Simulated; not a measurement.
Input file for the program:

Input:
```yaml
crystal:
  lattice:
    - [7.1045569633, 0.0, 0.0]
    - [0.0, 7.1045569633, 0.0]
    - [0.0, 0.0, 3.7117628364]
  atoms:
    - { symbol: Zr, position: [0.173991984, 0.673991984, 0.5] }
    - { symbol: Zr, position: [0.826008016, 0.326008016, 0.5] }
    - { symbol: Zr, position: [0.326008016, 0.173991984, 0.5] }
    - { symbol: Zr, position: [0.673991984, 0.826008016, 0.5] }
    - { symbol: Zr, position: [0.0, 0.0, 0.0] }
    - { symbol: Zr, position: [0.5, 0.5, 0.0] }
    - { symbol: Si, position: [0.6218416343, 0.1218416343, 0.0] }
    - { symbol: Si, position: [0.3781583657, 0.8781583657, 0.0] }
    - { symbol: Si, position: [0.8781583657, 0.6218416343, 0.0] }
    - { symbol: Si, position: [0.1218416343, 0.3781583657, 0.0] }
kpoints:
  mp_grid: { grid: [6, 6, 11] }
hamiltonian:
  xc: r2scan
  pseudopotentials: { paw: { folder: ./paw }, kind: paw }
scf:
  occupations: { method: gaussian, width: 0.05 }
relax:
  f_tol: 0.01
  max_steps: 60
  cell: { stress_tol: 0.015 }
output: { eigenvalues: true }
```

Output (shortened):

```
Pseudopotential: Zr, paw, valence charge 12
Pseudopotential: Si, paw, valence charge 4
Functional definition: r2SCAN
Crystal: 10 atoms, lattice volume = 187.350 Å³
Basis set: ecut = 500 eV, 4769 PW (Γ), exchange–correlation on 216×216×120 points (64 copies of the dense FFT grid, shifted against one another)
Bands: 54, of which v1, the nominal top of the filled ones, is band 44 counted from 1 (43 counted from 0)
Symmetry: 16 space group operations
Space group: P4/mbm (ITA 127), of the structure as read, at distance tolerance 5.7e-5 Å
k-points: 60 of 396
iter 1 solved again at ethr=2.73e-3 eV; its pass at ethr=3.10e-3 eV (dr2=2.40e0 eV) is discarded
SCF iter   1: F=—  HF=-27735.763700 eV  |F-HF|=—  |Δ(HF+E_count)|=         —  Δρ=3.03e-2  dr2=2.39e0  dr2_τ=7.97e-2  ethr=2.73e-3  ⟨swp⟩=1.1  Hψ=16563  notcnv=0
preconditioner: auto → Kerker (q_TF=auto, 2.405 Å⁻¹)
SCF iter   2: F=—  HF=-27735.949410 eV  |F-HF|=—  |Δ(HF+E_count)|=   1.86e-1  Δρ=1.86e-2  dr2=7.17e-1  dr2_τ=2.72e-2  ethr=2.71e-3  ⟨swp⟩=3.8  Hψ=6232  notcnv=0
SCF iter   3: F=—  HF=-27735.927253 eV  |F-HF|=—  |Δ(HF+E_count)|=   2.22e-2  Δρ=4.36e-3  dr2=5.57e-2  dr2_τ=9.72e-3  ethr=8.15e-4  ⟨swp⟩=3.9  Hψ=6733  notcnv=0  defer=17
SCF iter   4: F=—  HF=-27735.928235 eV  |F-HF|=—  |Δ(HF+E_count)|=   9.82e-4  Δρ=1.07e-3  dr2=2.50e-3  dr2_τ=4.49e-4  ethr=6.33e-5  ⟨swp⟩=2.5  Hψ=5649  notcnv=0  defer=133
SCF iter   5: F=—  HF=-27735.928532 eV  |F-HF|=—  |Δ(HF+E_count)|=   2.97e-4  Δρ=2.28e-4  dr2=1.13e-4  dr2_τ=1.97e-5  ethr=2.84e-6  ⟨swp⟩=2.0  Hψ=4382  notcnv=0  defer=133
SCF iter   6: F=—  HF=-27735.928562 eV  |F-HF|=—  |Δ(HF+E_count)|=   3.00e-5  Δρ=7.17e-5  dr2=9.93e-6  dr2_τ=1.01e-6  ethr=1.29e-7  ⟨swp⟩=2.0  Hψ=4626  notcnv=0  defer=133
SCF iter   7: F=—  HF=-27735.928875 eV  |F-HF|=—  |Δ(HF+E_count)|=   3.13e-4  Δρ=1.66e-5  dr2=7.23e-7  dr2_τ=4.02e-8  ethr=1.13e-8  ⟨swp⟩=2.0  Hψ=5515  notcnv=0  defer=133
SCF iter   8: F=-27735.928875 eV  HF=-27735.928875 eV  |F-HF|=7.44e-9  |Δ(HF+E_count)|=   2.93e-7  Δρ=3.26e-6  dr2=3.45e-8  dr2_τ=2.24e-9  ethr=1.14e-10  ⟨swp⟩=10.0  Hψ=14769  notcnv=0
SCF 1 converged in 8 iterations: F = -27735.928875 eV  dr2 = 3.45e-8
relax step   1: F+E_penalty+E_count = -27735.92887518 eV  Δ(F+E_penalty+E_count) = +0.000e0 eV  max|allowed force component| = 7.618e-3 eV/Å  Δτ_max = 0.0000 Å  P = -0.035 GPa  Ω = 187.350 Å³  (8 SCF iters, dr2 threshold 1.00e-7 eV, accepted)
Crystal: 10 atoms, lattice volume = 187.142 Å³
iter 1 solved again at ethr=5.24e-7 eV; its pass at ethr=3.10e-3 eV (dr2=4.61e-4 eV) is discarded
SCF iter   1: F=—  HF=-27735.927326 eV  |F-HF|=—  |Δ(HF+E_count)|=         —  Δρ=3.08e-4  dr2=4.64e-4  dr2_τ=1.85e-3  ethr=5.24e-7  ⟨swp⟩=2.0  Hψ=14023  notcnv=0
preconditioner: auto → Kerker (q_TF=auto, 2.406 Å⁻¹)
SCF iter   2: F=—  HF=-27735.928607 eV  |F-HF|=—  |Δ(HF+E_count)|=   1.28e-3  Δρ=1.45e-4  dr2=6.77e-5  dr2_τ=4.98e-6  ethr=5.24e-7  ⟨swp⟩=2.0  Hψ=5880  notcnv=0
SCF iter   3: F=—  HF=-27735.928605 eV  |F-HF|=—  |Δ(HF+E_count)|=   2.79e-6  Δρ=5.71e-5  dr2=1.05e-5  dr2_τ=5.23e-7  ethr=7.69e-8  ⟨swp⟩=2.4  Hψ=4274  notcnv=0
SCF iter   4: F=—  HF=-27735.928906 eV  |F-HF|=—  |Δ(HF+E_count)|=   3.01e-4  Δρ=1.10e-5  dr2=1.91e-7  dr2_τ=6.50e-9  ethr=1.19e-8  ⟨swp⟩=2.0  Hψ=4378  notcnv=0
SCF iter   5: F=-27735.928906 eV  HF=-27735.928906 eV  |F-HF|=2.13e-9  |Δ(HF+E_count)|=   7.79e-8  Δρ=2.22e-6  dr2=1.03e-8  dr2_τ=5.51e-10  ethr=3.35e-11  ⟨swp⟩=7.7  Hψ=14615  notcnv=0
SCF 2 converged in 5 iterations: F = -27735.928906 eV  dr2 = 1.03e-8
relax step   2: F+E_penalty+E_count = -27735.92890607 eV  Δ(F+E_penalty+E_count) = -3.089e-5 eV  max|allowed force component| = 1.666e-2 eV/Å  Δτ_max = 0.0030 Å  P = +0.104 GPa  Ω = 187.142 Å³  energy of the carried Pulay correction = +1.025e-4 eV  (5 SCF …
Crystal: 10 atoms, lattice volume = 187.288 Å³
iter 1 solved again at ethr=2.20e-7 eV; its pass at ethr=3.10e-3 eV (dr2=1.93e-4 eV) is discarded
SCF iter   1: F=—  HF=-27735.928196 eV  |F-HF|=—  |Δ(HF+E_count)|=         —  Δρ=1.89e-4  dr2=1.95e-4  dr2_τ=7.20e-4  ethr=2.20e-7  ⟨swp⟩=2.0  Hψ=13783  notcnv=0
preconditioner: auto → Kerker (q_TF=auto, 2.406 Å⁻¹)
SCF iter   2: F=—  HF=-27735.928691 eV  |F-HF|=—  |Δ(HF+E_count)|=   4.95e-4  Δρ=8.95e-5  dr2=3.19e-5  dr2_τ=1.80e-6  ethr=2.20e-7  ⟨swp⟩=2.0  Hψ=5876  notcnv=0
SCF iter   3: F=—  HF=-27735.928681 eV  |F-HF|=—  |Δ(HF+E_count)|=   1.05e-5  Δρ=3.29e-5  dr2=4.50e-6  dr2_τ=2.63e-7  ethr=3.62e-8  ⟨swp⟩=2.4  Hψ=4148  notcnv=0
SCF iter   4: F=—  HF=-27735.928987 eV  |F-HF|=—  |Δ(HF+E_count)|=   3.06e-4  Δρ=7.40e-6  dr2=9.73e-8  dr2_τ=3.39e-9  ethr=5.11e-9  ⟨swp⟩=2.0  Hψ=4370  notcnv=0
SCF iter   5: F=—  HF=-27735.928987 eV  |F-HF|=—  |Δ(HF+E_count)|=   3.03e-8  Δρ=1.51e-6  dr2=6.93e-9  dr2_τ=5.93e-10  ethr=1.11e-10  ⟨swp⟩=2.2  Hψ=5088  notcnv=0
SCF iter   6: F=—  HF=-27735.928987 eV  |F-HF|=—  |Δ(HF+E_count)|=   1.46e-9  Δρ=3.88e-7  dr2=3.10e-10  dr2_τ=3.01e-11  ethr=7.87e-12  ⟨swp⟩=2.1  Hψ=4656  notcnv=0
SCF iter   7: F=—  HF=-27735.928987 eV  |F-HF|=—  |Δ(HF+E_count)|=  1.27e-10  Δρ=8.68e-8  dr2=1.54e-11  dr2_τ=9.26e-13  ethr=1.00e-12  ⟨swp⟩=2.4  Hψ=5270  notcnv=0
SCF iter   8: F=-27735.928987 eV  HF=-27735.928987 eV  |F-HF|=7.28e-12  |Δ(HF+E_count)|=  1.82e-11  Δρ=2.90e-8  dr2=1.36e-12  dr2_τ=1.49e-13  ethr=1.00e-12  ⟨swp⟩=6.6  Hψ=13771  notcnv=0
SCF 3 converged in 8 iterations: F = -27735.928987 eV  dr2 = 1.36e-12
relax step   3: F+E_penalty+E_count = -27735.92898677 eV  Δ(F+E_penalty+E_count) = -1.116e-4 eV  max|allowed force component| = 3.511e-3 eV/Å  Δτ_max = 0.0011 Å  P = +0.000 GPa  Ω = 187.288 Å³  energy of the carried Pulay correction = +3.055e-5 eV  (8 SCF iters, accepted)
Crystal: 10 atoms, lattice volume = 187.288 Å³
iter 1 solved again at ethr=6.75e-7 eV; its pass at ethr=3.10e-3 eV (dr2=5.94e-4 eV) is discarded
SCF iter   1: F=—  HF=-27735.928649 eV  |F-HF|=—  |Δ(HF+E_count)|=         —  Δρ=2.26e-6  dr2=1.13e-9  dr2_τ=9.57e-9  ethr=6.75e-7  ⟨swp⟩=3.0  Hψ=21524  notcnv=0
preconditioner: auto → Kerker (q_TF=auto, 2.406 Å⁻¹)
SCF iter   2: F=—  HF=-27735.928954 eV  |F-HF|=—  |Δ(HF+E_count)|=   3.06e-4  Δρ=1.41e-6  dr2=4.44e-10  dr2_τ=5.62e-10  ethr=1.28e-12  ⟨swp⟩=4.0  Hψ=9622  notcnv=0
SCF iter   3: F=—  HF=-27735.928954 eV  |F-HF|=—  |Δ(HF+E_count)|=  8.22e-10  Δρ=6.16e-7  dr2=8.25e-11  dr2_τ=8.88e-11  ethr=1.00e-12  ⟨swp⟩=1.0  Hψ=3318  notcnv=0
SCF iter   4: F=-27735.928954 eV  HF=-27735.928954 eV  |F-HF|=7.28e-12  |Δ(HF+E_count)|=  2.11e-10  Δρ=2.77e-8  dr2=1.55e-12  dr2_τ=7.91e-13  ethr=1.00e-12  ⟨swp⟩=6.6  Hψ=16221  notcnv=0
SCF 4 converged in 4 iterations: F = -27735.928954 eV  dr2 = 1.55e-12
relax step   4: F+E_penalty+E_count = -27735.92895443 eV  Δ(F+E_penalty+E_count) = +3.234e-5 eV  max|allowed force component| = 3.511e-3 eV/Å  Δτ_max = 0.0000 Å  P = +0.000 GPa  Ω = 187.288 Å³  stress off target by 8.87e-3 GPa  SCF on the basis re-selected at …
basis re-selected at this cell: Δ(F+E_penalty+E_count) = +3.234e-5 eV, ΔP =  0.000 GPa vs the last step
the relaxation is at rest under the 16 symmetry operations that the run kept from its start: a minimum is not shown …
SCF converged after 4 iterations
Stability not checked: this state was not tested for a lower state beside it, because too few of the mixer's solves of this state at the end of the SCF gave a …
Free energy (F): -27735.928954 eV
Harris-Foulkes:  -27735.928954 eV  (|F-HF|=7.28e-12)
Internal energy: -27735.918954 eV  (E = F + TS)
E sigma→0 (E₀):  -27735.923954 eV
Entropy (-TS):   -0.010000 eV (-1.000 meV/atom)
Fermi energy:    13.272955 eV
--- Per-component energies (eV) ---
  E_band       = -552.412911
  E_kinetic    = 2065.812075
  E_local      = -3793.969919  (includes V_loc(G=0)·N_el)
  E_nonlocal   = 534.398754
  E_hartree    = 1284.073645
  E_xc         = -1108.947262
  E_vxc        = -1423.291779  (∫ρ·V_xc dr)
  E_paw        = -19961.990569  (= ΣΔE_a)
  E_vpaw       = -583.096263  (= ΣTr[D̂ρ^β])
  E_aug_tail   =  0.000000  (compensation charges beyond the density's cutoff)
  E_vtau       = 79.586948  (kinetic-family band-sum trace: ∫τ·v_τ [+ j·A + Jᵃ·Aᵃ] dr)
  E_ewald      = -6754.001494
  E_core_change = -1.294183  (= ΣΔE_core)
  E_smearing   = -0.010000  (= −TS)
  E_closure    = 0.000000  (closes the sum)
  Σ components = -27735.928954   (vs F -27735.928954, Δ=0.00e0)
  [band-id]    e_kinetic+e_local+e_nonlocal+2·e_hartree+e_vxc+e_vpaw+e_augmentation_tail+e_vtau = -552.412895   (vs E_band -552.412911, Δ=1.63e-5)
--- Forces (eV/Å), atoms counted from 1 ---
  atom   1  Zr     0.00084881     0.00084881     0.00000000
  atom   2  Zr    -0.00084881    -0.00084881     0.00000000
  atom   3  Zr    -0.00084881     0.00084881     0.00000000
  atom   4  Zr     0.00084881    -0.00084881     0.00000000
  atom   5  Zr     0.00000000     0.00000000     0.00000000
  atom   6  Zr     0.00000000     0.00000000     0.00000000
  atom   7  Si     0.00351119     0.00351119     0.00000000
  atom   8  Si    -0.00351119    -0.00351119     0.00000000
  atom   9  Si    -0.00351119     0.00351119     0.00000000
  atom  10  Si     0.00351119    -0.00351119     0.00000000
  max |Σ_I F_I| component: 2.34e-17 eV/Å
--- Stress (GPa, compression-positive) ---
        0.004713       0.000000       0.000000
        0.000000       0.004713       0.000000
        0.000000       0.000000      -0.008867
  P = ⅓ Tr σ = 0.0002 GPa (0.002 kbar)
--- Band table (eV; the first three rows and the last of 60) ---
  k-point 0: bands = ["-36.8494", "-36.8053", "-36.8045", "-36.8045", "-36.6685", "-36.6413", "-14.4527", "-14.4527", "-14.3707", "-14.2696", "-14.2134", "-14.1850", "-14.1850", "-14.1717", "-14.1385", "-14.1385", "-14.1383", "-14.0411", "-14.0003", …
  k-point 1: bands = ["-36.8468", "-36.8046", "-36.8037", "-36.8037", "-36.6678", "-36.6426", "-14.4395", "-14.4395", "-14.3677", "-14.2808", "-14.2254", "-14.2254", "-14.2098", "-14.2068", "-14.1516", "-14.1311", "-14.1311", "-14.0397", "-13.9763", …
  k-point 2: bands = ["-36.8397", "-36.8027", "-36.8018", "-36.8018", "-36.6660", "-36.6461", "-14.4031", "-14.4031", "-14.3597", "-14.3051", "-14.3002", "-14.3002", "-14.2815", "-14.2068", "-14.1871", "-14.1208", "-14.1208", "-14.0361", "-13.9338", …
  k-point 59: bands = ["-36.8049", "-36.8049", "-36.7959", "-36.7959", "-36.6600", "-36.6600", "-14.5104", "-14.5104", "-14.3619", "-14.3619", "-14.2965", "-14.2965", "-14.2629", "-14.2629", "-14.1231", "-14.1231", "-14.0967", "-14.0967", "-14.0264", …
--- Relaxed structure (3 steps of the walk, 2 accepted, 1 SCFs on fresh bases) ---
  F+E_penalty+E_count = -27735.92895443 eV   max|allowed force component| = 3.511e-3 eV/Å   (the final SCF, on the basis selected at the relaxed cell)
  cell:  # Å, volume = 187.2879 Å³
    - [7.106068361066259, 0.0, 0.0]
    - [0.0, 7.106068361066259, 0.0]
    - [0.0, 0.0, 3.7089496778055446]
  atoms:
    - { symbol: Zr, position: [0.17388148891222632, 0.6738814889122264, 0.5] }
    - { symbol: Zr, position: [0.8261185110877738, 0.3261185110877738, 0.5] }
    - { symbol: Zr, position: [0.3261185110877738, 0.17388148891222632, 0.5] }
    - { symbol: Zr, position: [0.6738814889122264, 0.8261185110877738, 0.5] }
    - { symbol: Zr, position: [0.0, 0.0, 0.0] }
    - { symbol: Zr, position: [0.5000000000000001, 0.5000000000000001, 0.0] }
    - { symbol: Si, position: [0.6218778627953656, 0.12187786279536564, 0.0] }
    - { symbol: Si, position: [0.3781221372046344, 0.8781221372046345, 0.0] }
    - { symbol: Si, position: [0.8781221372046345, 0.6218778627953656, 0.0] }
    - { symbol: Si, position: [0.12187786279536564, 0.3781221372046344, 0.0] }
```

Cost: roughly 4 core-minutes on shared cores.

The workflow started from a Materials Project entry (that database holds measured and hypothetical structures alike); the Crystallography Open Database copy checked does not list it. Its standing as an ambient phase is unchecked. Symmetry was held in the r²SCAN relaxation; its stability against distortions is not shown here. No spin polarisation was allowed. Spin–orbit coupling is left out wherever it is not named.

Potentials: the earlier of the program's two PAW sets. The files were generated under PBE; for other functionals the program regenerates the frozen cores, and for LDA and PBEsol the local potential too.

The program is a plane-wave DFT code.
